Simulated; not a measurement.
A run. Input:

Input:
```yaml
crystal:
  lattice:
    - [6.921726647, 1.9237625761, 0.0]
    - [-6.921726647, 1.9237625761, 0.0]
    - [-0.7498377367, 0.0, 6.293712604]
  atoms:
    - { symbol: Si, position: [0.055616107, 0.944383893, 0.874193738] }
    - { symbol: Si, position: [0.944383893, 0.055616107, 0.125806262] }
    - { symbol: Si, position: [0.5590156765, 0.4409843235, 0.6534842871] }
    - { symbol: Si, position: [0.4409843235, 0.5590156765, 0.3465157129] }
    - { symbol: Si, position: [0.2128076943, 0.7871923057, 0.0573790597] }
    - { symbol: Si, position: [0.7871923057, 0.2128076943, 0.9426209403] }
    - { symbol: Si, position: [0.7270674773, 0.2729325227, 0.5855334041] }
    - { symbol: Si, position: [0.2729325227, 0.7270674773, 0.4144665959] }
kpoints:
  mp_grid: { grid: [8, 8, 5] }
  band_path:
    path:
      - [[0.0, 0.0, 0.0], [0.2695855298, 0.2695855298, 0.0]]  # Γ-C
      - [[-0.2695855298, 0.7304144702, 0.0], [-0.5, 0.5, 0.0], [0.0, 0.0, 0.0], [-0.5, 0.5, 0.5], [-0.2645248136, 0.7354751864, 0.5]]  # C_2-Y_2-Γ-M_2-D
      - [[0.2645248136, 0.2645248136, 0.5], [0.0, 0.0, 0.5], [0.0, 0.0, 0.0]]  # D_2-A-Γ
      - [[0.0, 0.5, 0.5], [0.0, 0.0, 0.0], [0.0, 0.5, 0.0]]  # L_2-Γ-V_2
      - [VBM, CBM]
    npoints: 12
hamiltonian:
  xc: r2scan
  pseudopotentials: { kind: paw }
scf:
  n_extra_bands: 16
  convergence: { dr2_threshold: 0.0000000001 }
  occupations: { method: fixed }
checkpoint: { write: static.run }
output:
  forces: true
  stress: true
  eigenvalues: true
  cutoff_correction: 700 eV
  dos:
    e_range: [-15.0, 12.0]
    de: 0.05
    nscf_kmesh: { grid: [11, 11, 7] }
    projected: { site_lists: { cell: [Si] } }
```

Output (shortened):

```
Pseudopotential: Si, paw, valence charge 4
Functional definition: r2SCAN
Crystal: 8 atoms, lattice volume = 167.611 Å³
Basis set: ecut = 500 eV, 4247 PW (Γ), exchange–correlation on 216×216×192 points (64 copies of the dense FFT grid, shifted against one another)
Bands: 32, of which v1, the nominal top of the filled ones, is band 16 counted from 1 (15 counted from 0)
Symmetry: 4 space group operations
Space group: C2/m (ITA 12), of the structure as read, at distance tolerance 5.5e-5 Å
k-points: 93 of 320
SCF iter   1: F=—  HF=-5111.804808 eV  |F-HF|=—  |Δ(HF+E_count)|=         —  Δρ=3.88e-3  dr2=2.53e-2  dr2_τ=4.88e-2  ethr=1.77e-3  ⟨swp⟩=5.0  Hψ=12454  notcnv=0  defer=1292
preconditioner: auto → Resta (q_TF=auto, 2.070 Å⁻¹)
SCF iter   2: F=—  HF=-5111.872820 eV  |F-HF|=—  |Δ(HF+E_count)|=   6.80e-2  Δρ=2.51e-3  dr2=9.36e-3  dr2_τ=3.24e-5  ethr=7.89e-5  ⟨swp⟩=2.0  Hψ=5394  notcnv=0  defer=1302
SCF iter   3: F=—  HF=-5111.871615 eV  |F-HF|=—  |Δ(HF+E_count)|=   1.20e-3  Δρ=2.14e-4  dr2=6.71e-5  dr2_τ=5.15e-6  ethr=2.92e-5  ⟨swp⟩=2.9  Hψ=3690  notcnv=0  defer=1302
SCF iter   4: F=—  HF=-5111.871681 eV  |F-HF|=—  |Δ(HF+E_count)|=   6.57e-5  Δρ=5.72e-5  dr2=5.07e-6  dr2_τ=5.69e-8  ethr=2.10e-7  ⟨swp⟩=2.0  Hψ=3596  notcnv=0  defer=1302
SCF iter   5: F=—  HF=-5111.871685 eV  |F-HF|=—  |Δ(HF+E_count)|=   3.88e-6  Δρ=1.18e-5  dr2=4.09e-7  dr2_τ=3.30e-9  ethr=1.58e-8  ⟨swp⟩=2.0  Hψ=3502  notcnv=0  defer=921
SCF iter   6: F=—  HF=-5111.871720 eV  |F-HF|=—  |Δ(HF+E_count)|=   3.53e-5  Δρ=2.60e-6  dr2=1.85e-8  dr2_τ=2.27e-10  ethr=1.28e-9  ⟨swp⟩=2.5  Hψ=3474  notcnv=0  defer=872
SCF iter   7: F=—  HF=-5111.871720 eV  |F-HF|=—  |Δ(HF+E_count)|=   1.14e-8  Δρ=4.50e-7  dr2=5.21e-10  dr2_τ=9.93e-12  ethr=5.79e-11  ⟨swp⟩=2.3  Hψ=3456  notcnv=0  defer=872
SCF iter   8: F=-5111.871720 eV  HF=-5111.871720 eV  |F-HF|=2.73e-12  |Δ(HF+E_count)|=  2.48e-10  Δρ=1.08e-7  dr2=3.33e-11  dr2_τ=3.47e-13  ethr=1.00e-12  ⟨swp⟩=14.8  Hψ=22477  notcnv=0
SCF 1 converged in 8 iterations: F = -5111.871720 eV  dr2 = 3.33e-11
NSCF: frozen V_eff on 68 k-points
NSCF: frozen V_eff on 68 k-points
NSCF: frozen V_eff on 68 k-points
NSCF: frozen V_eff on 68 k-points
NSCF: frozen V_eff on 49 k-points
NSCF: frozen V_eff on 16 k-points
NSCF: frozen V_eff on 20 k-points
NSCF: frozen V_eff on 15 k-points
NSCF: frozen V_eff on 19 k-points
NSCF: frozen V_eff on 20 k-points
NSCF: frozen V_eff on 4 k-points
NSCF: frozen V_eff on 4 k-points
NSCF: frozen V_eff on 5 k-points
NSCF: frozen V_eff on 10 k-points
NSCF: frozen V_eff on 4 k-points
NSCF: frozen V_eff on 8 k-points
NSCF: frozen V_eff on 2 k-points
NSCF: frozen V_eff on 125 k-points
NSCF: frozen V_eff on 234 k-points
SCF converged after 8 iterations
Free energy (F): -5111.871720 eV
Harris-Foulkes:  -5111.871720 eV  (|F-HF|=2.73e-12)
Internal energy: -5111.871720 eV  (E = F + TS)
E sigma→0 (E₀):  -5111.871720 eV
Estimated correction to a cutoff of 700 eV: -0.005755 eV
Fermi energy:    5.891119 eV
--- Per-component energies (eV) ---
  E_band       = 13.475381
  E_kinetic    = 322.880450
  E_local      = -278.821839  (includes V_loc(G=0)·N_el)
  E_nonlocal   = 199.874818
  E_hartree    = 85.638390
  E_xc         = -411.680412
  E_vxc        = -397.622859  (∫ρ·V_xc dr)
  E_paw        = -4155.905234  (= ΣΔE_a)
  E_vpaw       = -19.795660  (= ΣTr[D̂ρ^β])
  E_aug_tail   = 0.000035  (compensation charges beyond the density's cutoff)
  E_vtau       = 15.683630  (kinetic-family band-sum trace: ∫τ·v_τ [+ j·A + Jᵃ·Aᵃ] dr)
  E_ewald      = -873.246464
  E_core_change = -0.611464  (= ΣΔE_core)
  E_smearing   =  0.000000  (= −TS)
  E_closure    = 0.000000  (closes the sum)
  Σ components = -5111.871720   (vs F -5111.871720, Δ=0.00e0)
  [band-id]    e_kinetic+e_local+e_nonlocal+2·e_hartree+e_vxc+e_vpaw+e_augmentation_tail+e_vtau = 13.475355   (vs E_band 13.475381, Δ=-2.57e-5)
--- Forces (eV/Å), atoms counted from 1 ---
  atom   1  Si     0.00021760     0.00000000    -0.00028060
  atom   2  Si    -0.00021760     0.00000000     0.00028060
  atom   3  Si     0.00024325     0.00000000     0.00030021
  atom   4  Si    -0.00024325     0.00000000    -0.00030021
  atom   5  Si     0.00042235     0.00000000    -0.00011700
  atom   6  Si    -0.00042235     0.00000000     0.00011700
  atom   7  Si    -0.00032729     0.00000000    -0.00076358
  atom   8  Si     0.00032729     0.00000000     0.00076358
  max |Σ_I F_I| component: 1.08e-19 eV/Å
--- Stress (GPa, compression-positive) ---
        0.001956       0.000000       0.000298
        0.000000       0.001291       0.000000
        0.000297       0.000000       0.002194
  P = ⅓ Tr σ = 0.0018 GPa (0.018 kbar)
--- Band table (eV; the first three rows and the last of 93) ---
  k-point 0: bands = ["-6.8592", "-4.5028", "-4.2583", "-3.6894", "-1.7349", "-1.1666", "0.4132", "1.1503", "2.2930", "2.9253", "3.4968", "4.6567", "4.9551", "5.0994", "5.5034", "5.8911", "6.6161", "7.6355", "7.7340", "8.1417", "8.2759", "8.7289", "9.1972", …
  k-point 1: bands = ["-6.7308", "-4.8822", "-4.4067", "-3.4136", "-1.8050", "-0.9253", "0.6848", "0.9316", "3.0214", "3.0722", "3.5598", "4.1034", "4.5522", "4.7187", "5.2697", "5.4465", "6.7235", "7.6657", "7.9397", "8.3013", "8.6286", "8.6990", "9.2806", …
  k-point 2: bands = ["-6.3685", "-5.6509", "-4.1709", "-3.5549", "-1.5530", "-1.0126", "1.0351", "1.9787", "2.7447", "3.2619", "3.3840", "3.6216", "4.2050", "4.4024", "4.8639", "5.0524", "6.9311", "7.5294", "7.9053", "8.5276", "8.6453", "8.9471", "9.3680", …
  k-point 92: bands = ["-6.0821", "-5.6170", "-4.7442", "-4.1227", "-0.5611", "0.5812", "0.9950", "1.1649", "2.3476", "3.0607", "3.1996", "3.6417", "3.6455", "4.2564", "4.6263", "5.0949", "6.3597", "7.4120", "7.5148", "8.5285", "9.0404", "9.2176", "9.2905", …
```

Cost: about 2.6 core-minutes (a rough figure) on shared cores.

The workflow started from a Materials Project entry (that database holds measured and hypothetical structures alike); the Crystallography Open Database copy checked does not list it. It is not the phase usual at ambient conditions (space group No. 227). The cell was relaxed with r²SCAN under the symmetry of its start; of distortions, only those at the zone centre were tested.

Potentials: the later of the program's two PAW sets.

The program is a plane-wave DFT code.
